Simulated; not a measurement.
ZnCu:
```
CELL_PARAMETERS angstrom
      0.00000     2.91036     2.91036
      2.91036     0.00000     2.91036
      2.91036     2.91036     0.00000
ATOMIC_POSITIONS crystal
  Cu 0.00000 0.00000 0.00000
  Cu 0.25000 0.25000 0.25000
  Zn 0.50000 0.50000 0.50000
  Zn 0.75000 0.75000 0.75000
```

This is the PBEsol-relaxed structure.

### Question
All from PBEsol in a plane-wave PAW code, unless another level is named. Predict the formation energy from the elements (no fitted shifts).

### Answer
-0.064 eV/atom.

### Question
And the density of states at the Fermi level?

### Answer
0.25 states/eV per atom (mean over ±0.08 eV).

Space group Fd-3m. The start of the workflow was typed in or built on a structure type; neither database checked (COD, Materials Project) lists it. It is not the phase usual at ambient conditions (space group No. 221). Symmetry was held in the PBEsol relaxation; of distortions, only those at the zone centre were tested. The run is not spin-polarised. The references are the lowest solids computed at this level, not always the standard phases.

Potentials: the earlier of the program's two PAW sets. The files were generated under PBE; for other functionals the program regenerates the frozen cores, and for LDA and PBEsol the local potential too.
